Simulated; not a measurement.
Given:

SiS2 (space group I-42d)

```xyz
12
Lattice="-5.3729 5.3729 8.6163 0.0000 0.0000 8.6163 0.0000 5.3729 0.0000" Properties=species:S:1:pos:R:3 pbc="T T T"
Si     0.0000     2.6865     2.1541
Si    -2.6865     5.3729     6.4622
Si     0.0000     0.0000     0.0000
Si    -2.6865     2.6865    12.9244
S     -4.0297     6.6247     7.5392
S     -1.3432     3.9382     3.2311
S     -4.1211     9.4026     9.6933
S     -1.4347     6.7162     5.3852
S     -4.0297     6.8076    11.8474
S     -1.3432     4.1211     7.5392
S     -3.9382     4.0297    14.0014
S     -1.2518     1.3432     9.6933
```

A phonon eigenvector at M = (0.5, 0.5, 0.5) is frozen into this cell: atom i moves by Q times the vector below, so Q is the largest atomic displacement, in Å. The cell is held. It is one choice among 2 degenerate patterns. (q is in reciprocal vectors of the primitive cell; the cell shown is doubled to hold the pattern.)

| atom | x | y | z |
|---|---|---|---|
| Si1 | 0.127 | -0.992 | 0.000 |
| Si2 | -0.127 | 0.992 | 0.000 |
| Si3 | 0.127 | 0.992 | 0.000 |
| Si4 | -0.127 | -0.992 | 0.000 |
| S5 | 0.000 | -0.528 | 0.000 |
| S6 | 0.000 | 0.528 | 0.000 |
| S7 | 0.208 | 0.000 | 0.000 |
| S8 | -0.208 | 0.000 | 0.000 |
| S9 | 0.000 | 0.528 | 0.000 |
| S10 | 0.000 | -0.528 | 0.000 |
| S11 | -0.208 | 0.000 | 0.000 |
| S12 | 0.208 | 0.000 | 0.000 |

The numbers are results of LDA (plane waves to 420 eV, PAW, scalar-relativistic), not measurements. k mesh 9×9×9 (Γ-centred), Fermi-Dirac smearing 0.05 eV. The energy includes the smearing's −TS. SiS2 was relaxed with its symmetry unable to fall. This is one of several known forms of SiS2; the measured ambient cells at hand have space group No. 72. ΔE is measured from the undisplaced structure.

The scan covers Q from -0.100 to 0.100 Å in 13 points.

Which space group does the distorted structure have?

P222_1 (No. 17), lowered from I-42d.

Is this a single well or a double well?

A single well with its minimum at or next to zero displacement.

What is the energy change at Q = 0.100 Å?

978 meV/cell.

What harmonic wavenumber does the curvature at Q = 0 give?

590 cm⁻¹.

(A displaced cell: forces are minus the slopes of the energy, force constants its curvatures, and phonons follow from these.)
